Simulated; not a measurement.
A starting guess for La:

```
CELL_PARAMETERS angstrom
      3.77000     0.00000     0.00000
     -1.88500     3.26492     0.00000
      0.00000     0.00000    12.13000
ATOMIC_POSITIONS crystal
  La 0.00000 0.00000 0.00000
  La 0.00000 0.00000 0.50000
  La 0.33333 0.66667 0.25000
  La 0.66667 0.33333 0.75000
```

Task: What pressure does plane-wave PAW r²SCAN+D4 find here?

Result: -0.3 GPa.

Task: Cell and atoms are relaxed under the start's symmetry. What changes?

Result: The volume shrinks by 1.1 % and the energy changes by -1 meV/atom; space group P6_3/mmc. Structure at the end of this first relaxation, on a coarse k-mesh:
```
CELL_PARAMETERS angstrom
      3.77381     0.00000     0.00000
     -1.88690     3.26821     0.00000
      0.00000     0.00000    11.96717
ATOMIC_POSITIONS crystal
  La 0.00000 0.00000 0.00000
  La 0.00000 0.00000 0.50000
  La 0.33333 0.66667 0.25000
  La 0.66667 0.33333 0.75000
```

The cell was relaxed with r²SCAN+D4 under the symmetry of its start. The pairwise dispersion correction was not fitted to metals. Spin–orbit coupling is left out wherever it is not named.

Potentials: the later of the program's two PAW sets.
